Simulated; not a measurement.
A plane-wave DFT run (scalar-relativistic PAW potentials unless the input names others): input and command.

```yaml
crystal:
  lattice:
    - [1.03259779, -3.90858824, 0.0]
    - [1.03259779, 3.90858824, 0.0]
    - [0.0, 0.0, 2.01858173]
  atoms:
    - { symbol: Sc, position: [0.8996733601, 0.1003266399, 0.75] }
    - { symbol: Sc, position: [0.1003266399, 0.8996733601, 0.25] }
    - { symbol: Ge, position: [0.5548046932, 0.4451953068, 0.75] }
    - { symbol: Ge, position: [0.4451953068, 0.5548046932, 0.25] }
    - { symbol: Ge, position: [0.2502504759, 0.7497495241, 0.75] }
    - { symbol: Ge, position: [0.7497495241, 0.2502504759, 0.25] }
basis:
  ecutwfc: 420
kpoints:
  mp_grid: { grid: [10, 10, 10] }
hamiltonian:
  xc: pbesol
scf:
  occupations: { method: gaussian, width: 0.1 }
  max_iter: 80
output:
  forces: true
  eigenvalues: true
  stress: true
```

```bash
dft run input.yaml --threads 1 --pin off --max-ram 1331MiB --backend cpu --events-out ev --progress --plain --runs-dir out
```

Abridged log:
```
Basis set: ecut = 420 eV, 321 PW (Γ), exchange–correlation on 60×60×30 points (8 copies of the dense FFT grid, shifted against one another)
Bands: 47, of which v1, the nominal top of the filled ones, is band 39 counted from 1 (38 counted from 0)
Symmetry: 8 space group operations
k-points: 186 of 1000
SCF iter   1: F=—  HF=-20826.695818 eV  |F-HF|=—  |Δ(HF+E_count)|=         —  Δρ=1.26e0  dr2=2.01e2  ethr=1.77e-3  ⟨swp⟩=16.5  Hψ=67380  notcnv=0  defer=153
SCF iter   2: F=—  HF=-20800.066716 eV  |F-HF|=—  |Δ(HF+E_count)|=    2.66e1  Δρ=7.42e-1  dr2=5.56e1  ethr=1.77e-3  ⟨swp⟩=10.0  Hψ=34548  notcnv=0  defer=520
SCF iter   3: F=—  HF=-20790.591634 eV  |F-HF|=—  |Δ(HF+E_count)|=    9.48e0  Δρ=1.82e-1  dr2=6.30e0  ethr=1.77e-3  ⟨swp⟩=8.6  Hψ=32733  notcnv=0  defer=498
SCF iter   4: F=—  HF=-20789.065750 eV  |F-HF|=—  |Δ(HF+E_count)|=    1.53e0  Δρ=5.56e-2  dr2=3.21e-1  ethr=1.77e-3  ⟨swp⟩=7.5  Hψ=25669  notcnv=0  defer=518
SCF iter   5: F=—  HF=-20789.119288 eV  |F-HF|=—  |Δ(HF+E_count)|=   5.35e-2  Δρ=1.13e-2  dr2=1.14e-2  ethr=4.11e-4  ⟨swp⟩=4.6  Hψ=23472  notcnv=0  defer=519
SCF iter   6: F=—  HF=-20789.133752 eV  |F-HF|=—  |Δ(HF+E_count)|=   1.45e-2  Δρ=5.60e-3  dr2=3.37e-3  ethr=1.46e-5  ⟨swp⟩=5.0  Hψ=26511  notcnv=0  defer=516
SCF iter   7: F=—  HF=-20789.132116 eV  |F-HF|=—  |Δ(HF+E_count)|=   1.64e-3  Δρ=1.87e-3  dr2=2.83e-4  ethr=4.32e-6  ⟨swp⟩=3.5  Hψ=20735  notcnv=0  defer=516
SCF iter   8: F=—  HF=-20789.132023 eV  |F-HF|=—  |Δ(HF+E_count)|=   9.33e-5  Δρ=3.12e-4  dr2=1.26e-5  ethr=3.63e-7  ⟨swp⟩=3.9  Hψ=21269  notcnv=0  defer=516
SCF iter   9: F=—  HF=-20789.132022 eV  |F-HF|=—  |Δ(HF+E_count)|=   9.34e-7  Δρ=1.41e-4  dr2=4.55e-6  ethr=1.61e-8  ⟨swp⟩=4.6  Hψ=23746  notcnv=0  defer=516
SCF iter  10: F=—  HF=-20789.132021 eV  |F-HF|=—  |Δ(HF+E_count)|=   8.79e-7  Δρ=2.63e-5  dr2=1.21e-7  ethr=5.84e-9  ⟨swp⟩=3.5  Hψ=18026  notcnv=0  defer=516
SCF iter  11: F=-20789.132021 eV  HF=-20789.132021 eV  |F-HF|=1.14e-8  |Δ(HF+E_count)|=   3.05e-7  Δρ=9.23e-6  dr2=1.09e-8  ethr=1.28e-10  ⟨swp⟩=37.7  Hψ=101121  notcnv=0
SCF 1 converged in 11 iterations: F = -20789.132021 eV  dr2 = 1.09e-8
SCF converged after 11 iterations
Free energy (F): -20789.132021 eV
Harris-Foulkes:  -20789.132021 eV  (|F-HF|=1.14e-8)
Internal energy: -20789.126026 eV  (E = F + TS)
E sigma→0 (E₀):  -20789.129024 eV
Entropy (-TS):   -0.005995 eV (-0.999 meV/atom)
Fermi energy:    86.272606 eV
--- Forces (eV/Å), atoms counted from 1 ---
  atom   1  Sc     0.00000000     1.10671595     0.00000000
  atom   2  Sc     0.00000000    -1.10671595     0.00000000
  atom   3  Ge     0.00000000   -79.85204694     0.00000000
  atom   4  Ge     0.00000000    79.85204694     0.00000000
  atom   5  Ge     0.00000000    -1.67576942     0.00000000
  atom   6  Ge     0.00000000     1.67576942     0.00000000
--- Stress (GPa, compression-positive) ---
     7694.196268       0.000000       0.000000
        0.000000    7228.519912       0.000000
        0.000000       0.000000    8672.019369
  P = ⅓ Tr σ = 7864.9118 GPa (78649.118 kbar)
```

**Question.** The run was meant for a cell not far from equilibrium. Find the fault.

**Answer.** The fault is a lattice far too small (lattice vectors times 0.529). Setting it back cures it. The run converged all the same, with an energy at zero smearing 75.2 eV/atom above the reference's, pressure 7864.91 GPa, largest force 79.852 eV/Å, no gap on the mesh, so convergence alone doesn't show that an input is right. A reference run of the cell with lattice vectors 1.9513 -7.3862 0.0000; 1.9513 7.3862 0.0000; 0.0000 0.0000 3.8146 Å and the atoms in their places converged with pressure -2.22 GPa, largest force 0.611 eV/Å, no gap on the mesh.

Of two timed runs behind this (inputs of 6 atoms), the shorter took 35 s of wall time and the longer 94 s, on one thread (processor not recorded). Of these: PBEsol single point, 94 s. The program was a development build.
